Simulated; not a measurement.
One crystal and one scan (frozen-phonon scan) at two levels, PBE (plane waves to 420 eV, PAW, scalar-relativistic) and PBEsol (plane waves to 420 eV, PAW, scalar-relativistic), each from its own relaxed cell and on its own mesh. The cell shown is that of PBE.

hypothetical TaGe2 (fluorite)

```
TaGe2
1.0
    0.00000     6.27386     6.27386
    3.13693     0.00000     3.13693
    3.13693     3.13693     0.00000
Ta Ge
2 4
Direct
  0.00000   0.00000   0.00000
  0.50000   0.00000   0.00000
  0.12500   0.25000   0.25000
  0.62500   0.25000   0.25000
  0.37500   0.75000   0.75000
  0.87500   0.75000   0.75000
```

The atoms are displaced by Q × the pattern below (from a DFPT mode at L = (0.5, 0.0, 0.0), largest move 1; Q in Å), at fixed cell. The pattern shown is that of PBE. PBEsol follows its own mode, in which the Ta components are 0.534 instead of 0.490 and those of Ge are the same, so at equal Q the Ta atoms move further in PBEsol. (q is in reciprocal vectors of the primitive cell; the cell shown is doubled to hold the pattern.)

| atom | x | y | z |
|---|---|---|---|
| Ta1 | 0.490 | -0.490 | -0.490 |
| Ta2 | -0.490 | 0.490 | 0.490 |
| Ge3 | -0.577 | 0.577 | 0.577 |
| Ge4 | 0.577 | -0.577 | -0.577 |
| Ge5 | 0.577 | -0.577 | -0.577 |
| Ge6 | -0.577 | 0.577 | 0.577 |

Spin-orbit coupling is left out, though Ta is heavy. TaGe2 is run without spin polarisation. TaGe2 was placed on the fluorite prototype; in this space group it isn't among the measured cells at hand, so it is a hypothetical phase, unless it forms under other conditions. TaGe2 was relaxed with its symmetry unable to fall. With partly filled bands, energies and forces of such displacements shift with the k mesh and the smearing. Percentages come from the unrounded values. Both scans cover Q from -0.660 to 0.660 Å.

| quantity | PBE | PBEsol | PBE − PBEsol |
|---|---|---|---|
| Lattice constant a (Å) | 6.274 | 6.189 | +0.085 (+1.4 %) |
| Energy at Q = 0.660 Å (meV/cell) | -102 | -143 | +41 (+28 %) |
| Position of the deepest minimum (fit) (Å) | 0.40 | 0.40 | 0.00 |
| Depth of the well (fit) (meV/cell) | 634 | 692 | -58 (-8.4 %) |
| Harmonic wavenumber from the curvature (finite differences) (cm⁻¹ (negative: imaginary)) | -101 | -101 | 0 |

PBE gives the higher value for: lattice constant a; energy at Q = 0.660 Å. PBE gives the lower value for: depth of the well. They agree on: position of the deepest minimum (within 1.5 %); harmonic wavenumber from the curvature (within 1.5 %). Both give the same space group of the distorted cell: R-3m (No. 166), lowered from Fm-3m.

ΔE (meV/cell), each from the undisplaced structure of its own level:

```csv
Q (Å),PBE,PBEsol
-0.660,-102,-143
-0.550,-454,-497
-0.440,-628,-684
-0.330,-591,-646
-0.220,-380,-414
-0.110,-123,-133
0.000,0,0
0.110,-123,-133
0.220,-380,-414
0.330,-591,-646
0.440,-628,-684
0.550,-454,-497
0.660,-102,-143
```

(For displaced atoms, the force is minus the slope of the energy, and its curvature is a force constant, which sets phonon frequencies.)
